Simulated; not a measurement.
**Relaxing AcSe in the CsCl-type structure**

Method: PBE, scalar-relativistic; no spin polarisation; PAW, 600 eV, 10×10×10 k-mesh, Gaussian smearing of 0.05 eV; PAW files: the program's generated set soft_2.

The start was a prototype's sites filled with these elements, not a measured cell.

The first cell:

```
Ac Se
1.0
     3.86654    0.00000    0.00000
     0.00000    3.86654    0.00000
     0.00000    0.00000    3.86654
Ac Se
1 1
Direct
  0.00000 0.00000 0.00000
  0.50000 0.50000 0.50000
```

The first steps of the search for zero pressure:

```tsv
run	level	k-mesh	kind	V (Å³/atom)	P (GPa)	gap on the mesh (eV)
1	PBE	10×10×10	fixed cell	28.90	-0.9	metal
```

Q: At which volume does PBE reach zero pressure?

A: 28.48 Å³/atom, about 1.5 % under the start.

The steps that followed:

```tsv
run	level	k-mesh	kind	V (Å³/atom)	P (GPa)	E − E(final) (meV/atom)	gap on the mesh (eV)
2	PBE	10×10×10	fixed cell	28.73	-0.5	0.4	metal
3	PBE	10×10×10	fixed cell	28.48	0.0	0.0	metal
```

The cell is relaxed to zero pressure at this level.

The final structure (symmetry read at 0.01 Å). Symmetry: Pm-3m, No. 221, cubic system. The conventional cell has a = 3.847 Å, b = 3.847 Å, c = 3.847 Å, α = 90.00°, β = 90.00°, γ = 90.00°. Around Ac (site symmetry m-3m) lie 8 Se at 3.33 Å. Around Se (site symmetry m-3m) lie 8 Ac at 3.33 Å. (Neighbours are counted to 15 % beyond the shortest distance.)

| atom | site | symmetry | x | y | z |
| --- | --- | --- | --- | --- | --- |
| Ac | 1a | m-3m | 0.0000 | 0.0000 | 0.0000 |
| Se | 1b | m-3m | 0.5000 | 0.5000 | 0.5000 |

- At the final geometry the gap, band path included, is zero (metallic).
- The equation of state gives B0 = 62 GPa and B0′ = 4.5.
- Against the elements' standard states, run alike and uncorrected, the formation energy is -1.63 eV/atom.
- The runs in the table took roughly 0.7 core-minutes.

**Reading the result.**

The calculation's cell holds 37 valence electrons, an odd number. Without magnetic order each band takes two, so one stays part-filled and the crystal must be a metal. A formal count (Ac³⁺, Se²⁻) leaves 1 electron a formula unit beyond the anions' closed shells. It goes into the bands above the anion p states, which fits the metal found.

These numbers lack spin–orbit coupling. Spin polarisation wasn't tried.
